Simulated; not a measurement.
SiGe₃:
```
CELL_PARAMETERS angstrom
      3.96655     0.00000     0.00000
      0.00000     3.96655     0.00000
      0.00000     0.00000     5.59420
ATOMIC_POSITIONS crystal
  Si 0.00000 0.00000 0.00000
  Ge 0.50000 0.00000 0.24409
  Ge 0.50000 0.50000 0.50000
  Ge 0.00000 0.50000 0.75591
```

x, y and z are the axes in which the lattice vectors are written.

Task: Give the high-frequency dielectric tensor and the Born effective charge tensors of the independent atoms from DFPT, PBEsol in a plane-wave PAW code.

Result: 
ε∞:
```
17.7  0.00  0.00
0.00  17.7  0.00
0.00  0.00  17.5
```
Z* of atom 1 (Si), rows: field, columns: displacement, in e:
```
 0.05   0.00   0.00
 0.00   0.05   0.00
 0.00   0.00  -0.12
```
Z* of atom 2 (Ge), rows: field, columns: displacement, in e:
```
-0.20   0.00   0.00
 0.00   0.04   0.00
 0.00   0.00  -0.08
```
Z* of atom 3 (Ge), rows: field, columns: displacement, in e:
```
0.12  0.00  0.00
0.00  0.12  0.00
0.00  0.00  0.27
```

Space group P-4m2. The start of the workflow was typed in or built on a structure type; neither database checked (COD, Materials Project) lists it. Whether it is the stable phase at ambient conditions was not checked. The cell was relaxed with PBEsol under the symmetry of its start; whether a distortion lowers the energy is not shown. Scalar-relativistic: spin–orbit coupling is off unless named, which matters more the heavier the elements.

Potentials: the earlier of the program's two PAW sets. The files were generated under PBE; for other functionals the program regenerates the frozen cores, and for LDA and PBEsol the local potential too.
